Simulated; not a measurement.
SrTiO3:
```xyz
5
Lattice="3.8914 0.0000 0.0000 0.0000 3.8914 0.0000 0.0000 0.0000 3.8914" Properties=species:S:1:pos:R:3 pbc="T T T"
Sr     0.0000     0.0000     0.0000
Ti     1.9457     1.9457     1.9457
O      1.9457     0.0000     1.9457
O      0.0000     1.9457     1.9457
O      1.9457     1.9457     0.0000
```

Tensor components refer to the Cartesian frame of this cell.

Task: Give the high-frequency dielectric tensor and the Born effective charge tensors of the independent atoms from DFPT, the unnamed program at the PBEsol level (PAW).

Result: 
ε∞:
```
6.31  0.00  0.00
0.00  6.31  0.00
0.00  0.00  6.31
```
Z* of atom 1 (Sr), rows: field, columns: displacement, in e:
```
2.56  0.00  0.00
0.00  2.56  0.00
0.00  0.00  2.56
```
Z* of atom 2 (Ti), rows: field, columns: displacement, in e:
```
7.31  0.00  0.00
0.00  7.31  0.00
0.00  0.00  7.31
```
Z* of atom 3 (O), rows: field, columns: displacement, in e:
```
-2.04   0.00   0.00
 0.00  -5.79   0.00
 0.00   0.00  -2.04
```

Space group Pm-3m (cubic perovskite). The cell was relaxed with PBEsol under the symmetry of its start. At this level the phase is dynamically unstable (imaginary phonons). The run is not spin-polarised. Spin–orbit coupling is left out wherever it is not named.

Potentials: the earlier of the program's two PAW sets. The files were generated under PBE; for other functionals the program regenerates the frozen cores, and for LDA and PBEsol the local potential too.
